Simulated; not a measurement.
SrIr2 (cubic Laves, MgCu2 type)

```
CELL_PARAMETERS angstrom
      0.00000     3.87294     3.87294
      3.87294     0.00000     3.87294
      3.87294     3.87294     0.00000
ATOMIC_POSITIONS crystal
  Sr 0.75000 0.75000 0.75000
  Sr 0.50000 0.50000 0.50000
  Ir 0.12500 0.62500 0.12500
  Ir 0.12500 0.12500 0.12500
  Ir 0.62500 0.12500 0.12500
  Ir 0.12500 0.12500 0.62500
```

Two coordinates are scanned: the volume, and the ratio of the stretch along z (the conventional c axis) to the stretch across it. Atoms keep their fractional coordinates.

Level of theory: PBE (plane waves to 420 eV, PAW, scalar-relativistic). k mesh 11×11×11 (Γ-centred), Fermi-Dirac smearing 0.05 eV. E stands for the smeared free energy. With partly filled bands, the response to shear is sensitive to the k mesh, so small differences along c/a are uncertain. Spin-orbit coupling is left out, though Ir is heavy. SrIr2 is run without spin polarisation. SrIr2 was relaxed with its symmetry unable to fall. The last digit holds for this mesh only.

Changes of ΔE (kJ/mol of atoms) from the point V/V₀ = 1.000, (c/a)/(c/a)₀ = 1.000 when one coordinate moves alone (two changes are said to add if the coupling is within 5 % of the smaller one, nearly so within 20 %):

```
point                               change
----------------------------------  ------
V/V₀ = 1.000, (c/a)/(c/a)₀ = 0.920    2.62
V/V₀ = 1.000, (c/a)/(c/a)₀ = 0.947    1.11
V/V₀ = 1.000, (c/a)/(c/a)₀ = 0.973    0.26
V/V₀ = 0.960, (c/a)/(c/a)₀ = 1.000    1.49
V/V₀ = 0.973, (c/a)/(c/a)₀ = 1.000    0.65
V/V₀ = 0.987, (c/a)/(c/a)₀ = 1.000    0.16
V/V₀ = 1.013, (c/a)/(c/a)₀ = 1.000    0.15
V/V₀ = 1.027, (c/a)/(c/a)₀ = 1.000    0.58
V/V₀ = 1.040, (c/a)/(c/a)₀ = 1.000    1.28
V/V₀ = 1.000, (c/a)/(c/a)₀ = 1.027    0.24
V/V₀ = 1.000, (c/a)/(c/a)₀ = 1.053    0.90
V/V₀ = 1.000, (c/a)/(c/a)₀ = 1.080    1.96
```

Task: What is the change at V/V₀ = 0.960, (c/a)/(c/a)₀ = 1.080, where both move, and how far is it from the sum?

Result: The sum of the single changes is 1.49 + (1.96) = 3.45; the calculation gives 3.65, so the coupling contributes 0.20 (under 20 % of the smaller single change, nearly additive).

(Under strain, the slope of the energy per volume gives the stress and its curvature an elastic modulus.)
